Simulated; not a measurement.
YGa$_{2}$ (P6/mmm), relaxed with r²SCAN (plane waves, PAW): a = 4.1726 Å, b = 4.1726 Å, c = 4.1435 Å, α = 90.00°, β = 90.00°, γ = 120.00°.

- ΔH_f (eV/atom): -0.79

**Question.** The same phase is relaxed and computed with PBE in the same code. What are the cell and these values now?

**Answer.** a = b = 4.2153 Å, c = 4.1209 Å, α = β = 90.00°, γ = 120.00°.

- ΔH_f (eV/atom): -0.67

Standing as an ambient phase not checked: YGa2, P6/mmm (Y on 1a, Ga on 2d). All cells were relaxed under the symmetry of their starts (and spin orders); stability against distortions was not tested throughout. Rows with no word on spin ran without spin polarisation. Scalar-relativistic: spin–orbit coupling is off unless named, which matters more the heavier the elements.

Potentials: the later of the program's two PAW sets.

The program is a plane-wave DFT code.

Formation energies count from the lowest solids of the elements computed at the same level, not from gases.
